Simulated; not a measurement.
Given:

SiO2:
Space group P4₂/mnm (No. 136); a = 4.195 Å, b = 4.195 Å, c = 2.678 Å, α = 90.00°, β = 90.00°, γ = 90.00°

```
atom  site  symmetry       x       y       z
----  ----  --------  ------  ------  ------
Si      2a      m.mm  0.0000  0.0000  0.0000
O       4f      m.2m  0.3061  0.3061  0.0000
```

This is the PBEsol-relaxed structure.

Question: All from DFT-PBEsol with PAW potentials, unless another level is named. Estimate the HSE06 gap on the PBEsol cell.

Answer: 7.51 eV.

Question: Next, the electron effective mass?

Answer: 0.37, 0.47, 0.47 mₑ (principal values).

Question: Next, the valence-band maximum?

Answer: at Γ.

Question: And the weight of the valence-edge state by species (Voronoi cells)?

Answer: O 99 %.

Question: And the weight of the conduction-edge state by species (Voronoi cells)?

Answer: O 54 %, Si 46 %.

Space group P4_2/mnm (rutile). This is a known high-pressure phase of the composition, computed here at zero pressure and temperature. The cell was relaxed with PBEsol under the symmetry of its start; whether a distortion lowers the energy is not shown.

Potentials: the earlier of the program's two PAW sets. The files were generated under PBE; for other functionals the program regenerates the frozen cores, and for LDA and PBEsol the local potential too.
